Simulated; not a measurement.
Theory: DFT PBE+D3(BJ), scalar-relativistic, plane waves, PAW. All cells share a 420 eV cutoff and Γ-centred k meshes spaced at most about 0.3 Å⁻¹ (about 0.25 or finer for metals, 2π included). No spin polarisation.

All energies are static (0 K, no zero-point motion).

Compare these two cells of AuCl2, each relaxed at this level.

A.

```
CELL_PARAMETERS angstrom
4.37550 0.00000 0.00000
-2.18775 3.78929 0.00000
0.00000 0.00000 4.87995
ATOMIC_POSITIONS crystal
Au 0.00000 0.00000 0.00000
Cl 0.00000 0.00000 0.50000
Cl 0.33333 0.66667 0.00000
```

B.

```
CELL_PARAMETERS angstrom
4.19149 0.00000 0.00000
0.00000 4.75116 0.00000
-1.58542 0.00000 4.00728
ATOMIC_POSITIONS crystal
Au 0.94410 0.50000 0.05597
Cl 0.99872 0.00000 0.00625
Cl 0.39052 0.50000 0.60444
```

Question: Which is lower in energy, and by how much?

Answer: B is lower, by 62 meV/atom. A has space group P-6m2 (No. 187), 27.0 Å³/atom and no gap on its mesh; B has space group Pm (No. 6), 26.6 Å³/atom and no gap. Counting Cl atoms around Au (those within 1.25 times the shortest such distance or 1.15 times the sum of covalent radii, 1.27 where that leaves under three), A has Au 5 and B has Au 4. In A, around Au lie 5 Cl at 2.44–2.53 Å; Cl on its first site has 2 Au at 2.44 Å; Cl on its second site is surrounded by 3 Au at 2.53 Å. In B, Au is surrounded by 4 Cl at 2.40–2.42 Å; around Cl on its first site lie 2 Au at 2.40 Å; around Cl on its second site lie 2 Au at 2.42 Å. Origin: A, invented; B, invented, then shaken at random and relaxed again. Shaken at random and relaxed again, A falls into B, 62 meV/atom lower, so it is a saddle point or a shallow minimum.

These runs have no spin–orbit coupling, which can matter for Au. In P-6m2, Pm an odd number of electrons in the primitive cell allows no gap without spin; a larger cell or a magnetic state could open one. A magnetic state wasn't ruled out in cells without spin, among them P-6m2, Pm. Cells without such a test can be saddle points.
